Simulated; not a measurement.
**Sr2I and its competing phases**

The calculation used DFT PBE, scalar-relativistic, plane waves, PAW. All cells share a 420 eV cutoff and Γ-centred k meshes spaced at most about 0.3 Å⁻¹ (about 0.25 or finer for metals, 2π included). No spin polarisation.

Formation energies are uncorrected and refer to the elements' standard structures at the same level.

All energies are static (0 K, no zero-point motion). These runs have no spin–orbit coupling, which can matter for I. In Sr2I P-3m1 an odd number of electrons in the primitive cell allows no gap without spin; a larger cell or a magnetic state could open one. A magnetic state wasn't ruled out in cells without spin, among them Sr2I P-3m1. The reference form of I is held partly by dispersion forces, which this level lacks.

The competitors are the elements and 1 reference phase of this chemical system (from databases or known types: SrI2), relaxed at the same level; other known phases may be missing.

The candidate was reached from: close-packed metal layers stacked AB.

```xyz
3
Lattice="4.3350 0.0000 0.0000 -2.1675 3.7542 0.0000 0.0000 0.0000 8.4472" Properties=species:S:1:pos:R:3 pbc="T T T"
Sr    0.0000    2.5028    6.7693
Sr    2.1675    1.2514    1.6779
I     0.0000    0.0000    4.2236
```

Question: Where does it stand against these competitors?

Answer: Not stable. Its formation energy is -0.784 eV/atom. The lowest competing mixture at this composition is this:

```
phase    space group   source  share of atoms  ΔE_f (eV/atom)
   Sr              -  element          0.5000           0.000
 SrI2  Pnma (No. 62)      COD          0.5000          -1.718
```

The mixture lies at -0.859 eV/atom, and the candidate lies 75 meV/atom above it. The candidate matches no cell in the subsets of the Crystallography Open Database and the Materials Project at hand. It is metastable at best. Whether it is a true minimum wasn't tested by phonons. It has the anti-cadmium iodide type.
